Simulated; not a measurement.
The relaxed structure here is a generated cell of Hf3N4: the first start was made by a random draw of sites in a space group, and the end was not matched to a known phase here, so it may be hypothetical.

One stationary structure of Hf$_{3}$N$_{4}$. Computed with r2SCAN (plane waves to 500 eV, PAW, scalar-relativistic).

```
CELL_PARAMETERS angstrom
      3.25036     0.00000     0.00000
      0.00000     5.81763     0.00000
      0.00000     0.00000     5.87165
ATOMIC_POSITIONS crystal
  Hf 0.00000 0.00000 0.00000
  Hf 0.00000 0.50000 0.00000
  Hf 0.00000 0.50000 0.50000
  N  0.50000 0.24727 0.00000
  N  0.50000 0.75273 0.00000
  N  0.67435 0.00000 0.50000
  N  0.32565 0.00000 0.50000
```

### Question
Find the space group and the Wyckoff positions (tolerance 0.01 Å).

### Answer
Space group Pmmm (No. 47); a = 3.250 Å, b = 5.818 Å, c = 5.872 Å, α = 90.00°, β = 90.00°, γ = 90.00°

| atom | site | symmetry | x | y | z |
|---|---|---|---|---|---|
| Hf | 1a | mmm | 0.0000 | 0.0000 | 0.0000 |
| Hf | 1e | mmm | 0.0000 | 0.5000 | 0.0000 |
| Hf | 1g | mmm | 0.0000 | 0.5000 | 0.5000 |
| N | 2o | m2m | 0.5000 | 0.2473 | 0.0000 |
| N | 2j | 2mm | 0.3256 | 0.0000 | 0.5000 |

### Question
Give the shortest distances between elements (the closest pairs, up to four, under 3.6 Å).

### Answer
N–N 1.13 Å; Hf–N 2.17 Å; Hf–Hf 2.91 Å.

The volume per atom is 15.86 Å³. The density comes out as 8.85 g/cm³ and the band gap comes out as zero (metallic). The density of states at the Fermi level is about 0.65 states/eV/atom (0.05 eV Fermi–Dirac broadening, 14×8×8 k-mesh).

The relaxed cell holds bonded N–N pairs (1.13 Å). No spin polarisation in the result.

The run could not lose the symmetry of its start: the end is stationary, and may be a saddle point rather than a minimum.
